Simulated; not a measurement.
LiTaO3 (space group P4/mbm)

```
CELL_PARAMETERS angstrom
      5.36922     0.00000     0.00000
      0.00000     5.36922     0.00000
      0.00000     0.00000     3.91485
ATOMIC_POSITIONS crystal
  Li 0.00000 0.50000 0.50000
  Li 0.50000 0.00000 0.50000
  Ta 0.50000 0.50000 0.00000
  Ta 0.00000 0.00000 0.00000
  O  0.50000 0.50000 0.50000
  O  0.00000 0.00000 0.50000
  O  0.17730 0.67730 0.00000
  O  0.82270 0.32270 0.00000
  O  0.32270 0.17730 0.00000
  O  0.67730 0.82270 0.00000
```

The slice is a (010) plane (indices of the conventional cell) through the point (0.323, 0.177, 0.000) (fractional), spanned by u = [001] and v = [100] in vectors of this cell: u (3.91 Å) and v (5.37 Å, at 90° to u). It covers one period; positions are fractions (u, v).

Calculation: PBEsol (plane waves to 420 eV, PAW, scalar-relativistic). k mesh 6×6×9. These are valence fields of a PAW run, semicore shells included where kept as valence: close to a nucleus they are smooth pseudo fields. LiTaO3 is run without spin polarisation. LiTaO3 was relaxed with its symmetry unable to fall. Spin-orbit coupling is left out, though Ta is heavy. This structure of LiTaO3 comes from the Materials Project and wasn't matched to a measured cell, so whether it has been observed is unchecked; the measured ambient cells at hand have space group No. 161.

Three fields on this plane, each scaled to ten steps between its own extremes (0 low, 9 high; the total valence density on a logarithmic scale, the potential cut 8 eV below its top; x marks points blanked near nuclei; v = 0 in the bottom row):

Map A
```
|xxx0000000000xx|
|xxx0000000000xx|
|111100000000111|
|443210000001234|
|986310000001368|
|997420000002479|
|345310000001354|
|012210000001221|
|111100000000111|
|x11000000000011|
|110000000000001|
|000000000000000|
|000000000000000|
|000000000000000|
|000000000000000|
|000000000000000|
|000000000000000|
|xxx0000000000xx|
|xxx0000000000xx|
|xxxx00000000xxx|
```

Map B
```
|xxx6100000016xx|
|xxx3100000013xx|
|763100000000136|
|221000011000012|
|100000122100000|
|000001233210000|
|000000233200000|
|110000122100001|
|332100011000123|
|x74100000000147|
|984100000000148|
|653100000000135|
|221000000000012|
|000000000000000|
|000000000000000|
|111000000000011|
|763100000000136|
|xxx4100000014xx|
|xxx7200000027xx|
|xxxx20000002xxx|
```

Map C
```
|xxx6999999996xx|
|xxx7999999997xx|
|013689999998631|
|000368999986300|
|000047888874000|
|000037788773000|
|000047788774000|
|000157888875100|
|000468999986400|
|x13689999998631|
|456899999999865|
|778999888899987|
|999988777788999|
|999887666678899|
|999876544567899|
|888876433467888|
|577876444467877|
|xxx7876556787xx|
|xxx6887667886xx|
|xxxx89888898xxx|
```

Problem. Assign the maps to these fields: density of the lowest conduction band (whole band as if filled, smooth part); density of the highest valence band (whole band, smooth part); electrostatic potential energy of an electron, from the cell's mean.

Solution. A is the density of the lowest conduction band (whole band as if filled, smooth part); B is the density of the highest valence band (whole band, smooth part); C is the electrostatic potential energy of an electron, from the cell's mean.
